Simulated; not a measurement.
HfF$_{4}$:
```cif
data_F48Hf12
_chemical_formula_sum 'Hf12 F48'
_space_group_name_H-M_alt 'C2/c'
_space_group_IT_number 15
_space_group_name_Hall '-C 2yc'
_cell_length_a 11.75696
_cell_length_b 9.91470
_cell_length_c 7.68261
_cell_angle_alpha 90.000
_cell_angle_beta 126.141
_cell_angle_gamma 90.000
loop_
_space_group_symop_operation_xyz
  'x, y, z'
  '-x, -y, -z'
  '-x, y, -z+1/2'
  'x, -y, z+1/2'
  'x+1/2, y+1/2, z'
  '-x+1/2, -y+1/2, -z'
  '-x+1/2, y+1/2, -z+1/2'
  'x+1/2, -y+1/2, z+1/2'
loop_
_atom_site_label
_atom_site_type_symbol
_atom_site_symmetry_multiplicity
_atom_site_Wyckoff_symbol
_atom_site_fract_x
_atom_site_fract_y
_atom_site_fract_z
_atom_site_occupancy
Hf1 Hf 4 e 0.00000 0.21419 0.75000 1
Hf2 Hf 8 f 0.20544 0.42868 0.33330 1
F1 F 8 f 0.28796 0.02935 0.39372 1
F2 F 8 f 0.10941 0.29212 0.07510 1
F3 F 4 e 0.00000 0.39284 0.25000 1
F4 F 8 f 0.38169 0.12042 0.21734 1
F5 F 8 f 0.12334 0.15352 0.65041 1
F6 F 4 d 0.25000 0.25000 0.50000 1
F7 F 8 f 0.38288 0.44635 0.04452 1
```
(The calculation used a cell of 30 atoms; values per cell refer to that cell.)

Relaxed at zero pressure with plane-wave PAW r²SCAN.

Task: The volume is lowered by 3 % and shape and atoms relax at that volume. What pressure results, and how do the axes share the change?

Result: 4.7 GPa; a -1.0 %, b -0.7 %, c -0.8 %; the energy rises by 5 meV/atom.

Task: The gap sampled on the k-mesh is 6.16 eV before. And after?

Result: 6.23 eV.

Task: Give the new structure.

Result: 
Space group C2/c (No. 15); a = 11.643 Å, b = 9.844 Å, c = 7.619 Å, α = γ = 90.00°, β = 126.55°

```csv
atom,site,symmetry,x,y,z
Hf,4e,2,0.0000,0.2138,0.7500
Hf,8f,1,0.2059,0.4281,0.3336
F,8f,1,0.2873,0.0297,0.3930
F,8f,1,0.1118,0.2893,0.0760
F,4e,2,0.0000,0.3896,0.2500
F,8f,1,0.3818,0.1200,0.2182
F,8f,1,0.1219,0.1546,0.6476
F,4d,-1,0.2500,0.2500,0.5000
F,8f,1,0.3849,0.4492,0.0465
```

The phase is kept; no other phase was compared at this pressure.

The workflow started from a Materials Project entry (that database holds measured and hypothetical structures alike); the Crystallography Open Database files this formula in space group No. 15, but the cells were not matched. Its standing as an ambient phase is unchecked. Symmetry was held in the r²SCAN relaxation; whether a distortion lowers the energy is not shown. No spin polarisation was allowed. Spin–orbit coupling is left out wherever it is not named.

Potentials: the earlier of the program's two PAW sets. The files were generated under PBE; for other functionals the program regenerates the frozen cores, and for LDA and PBEsol the local potential too.
